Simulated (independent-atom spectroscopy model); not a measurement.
Peak areas are calculated for a homogeneous solid (computed cross sections, dipole angular factors, TPP-2M paths, tabulated binding energies of the elements, no chemical shifts). The TPP-2M gap parameter is set to 0, which shortens the paths if the solid is an insulator. At this photon energy non-dipole terms are ignored and TPP-2M is extrapolated. Listed are full shells bound by more than 14 eV, with kinetic energy above 150 eV and area above 1 % of the strongest (a doublet is listed only if both partners pass the cuts on binding and kinetic energy, and then whole if its stronger partner passes 1 %); Auger lines and the 2s levels of N, O and F are left out, and shallow levels are bands in real solids. Conditions: photon energy 5414.7 eV, 90° between source and analyser; density 4.357 g/cm³.

Q: Every element of the compound shows at least one peak. Which elements are present, and in what ratio?

```
binding energy (eV)  relative intensity
               18.1                 3.6
               20.7                 2.8
               34.8                 1.4
               83.3                 5.9
              106.4                 3.2
              136.9                 5.6
              141.7                 4.5
              147.0                 3.0
              162.5                 1.0
              163.6                0.53
              230.9                 6.1
              294.6                 2.9
              297.3                 1.5
              378.6                11.0
              412.2                28.4
              434.3                21.5
              532.0                24.6
              643.5                28.8
              761.9                14.5
              891.8                11.7
             2472.0                59.9
             2484.0               100.0
             2586.0                72.3
             3066.0                64.1
             3554.0                24.9
             3608.4                73.1
             3851.0                15.8
```

In this model the signal per atom, relative to the largest, is 1.00 for the peak at 2484.0, 0.365 for the peak at 3608.4, 0.299 for the peak at 2472.0, 0.0308 for the peak at 532.0.

A: K₂PbS₂O₈. Assignments: 18.1 Pb 5d5/2, 20.7 Pb 5d3/2, 34.8 K 3s, 83.3 Pb 5p3/2, 106.4 Pb 5p1/2, 136.9 Pb 4f7/2, 141.7 Pb 4f5/2, 147.0 Pb 5s, 162.5 S 2p3/2, 163.6 S 2p1/2, 230.9 S 2s, 294.6 K 2p3/2, 297.3 K 2p1/2, 378.6 K 2s, 412.2 Pb 4d5/2, 434.3 Pb 4d3/2, 532.0 O 1s, 643.5 Pb 4p3/2, 761.9 Pb 4p1/2, 891.8 Pb 4s, 2472.0 S 1s, 2484.0 Pb 3d5/2, 2586.0 Pb 3d3/2, 3066.0 Pb 3p3/2, 3554.0 Pb 3p1/2, 3608.4 K 1s, 3851.0 Pb 3s. Intensity over signal per atom gives Pb 100.0/1.00 ≈ 100, K 73.1/0.365 ≈ 200, S 59.9/0.299 ≈ 200, O 24.6/0.0308 ≈ 800, in the ratio 1 : 2 : 2 : 8.
